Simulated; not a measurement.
GaAs:
```
GaAs
1.0
    0.00000     2.80133     2.80133
    2.80133     0.00000     2.80133
    2.80133     2.80133     0.00000
Ga As
1 1
Direct
  0.00000   0.00000   0.00000
  0.75000   0.75000   0.75000
```

Relaxed with LDA. Special points in fractions of this cell's reciprocal vectors: Γ (0.000, 0.000, 0.000); X (0.500, 0.000, 0.500); U (0.625, 0.250, 0.625); K (0.375, 0.375, 0.750); L (0.500, 0.500, 0.500); W (0.500, 0.250, 0.750).

Question: List the band energies nearest the valence-band maximum at these points for plane-wave PAW LDA.

Answer: In eV from the valence-band maximum; about four levels below and three above (degenerate sets whole), none deeper than 8.9 eV; points with the same levels are listed once.

```csv
k,below,above
Γ,0.00 0.00 0.00,0.49 3.70 3.70 3.70
X,-7.00 -2.78 -2.78,1.30 1.55 10.27 10.27
U,-6.80 -4.03 -2.35,1.84 4.61 7.97
L,-6.84 -1.19 -1.19,0.93 4.61 4.61
W,-6.80 -3.68 -3.49,4.65 4.66 5.39
```

Space group F-43m (zinc blende). The cell was relaxed with LDA under the symmetry of its start. Spin–orbit coupling is left out wherever it is not named.

Potentials: the earlier of the program's two PAW sets. The files were generated under PBE; for other functionals the program regenerates the frozen cores, and for LDA and PBEsol the local potential too.
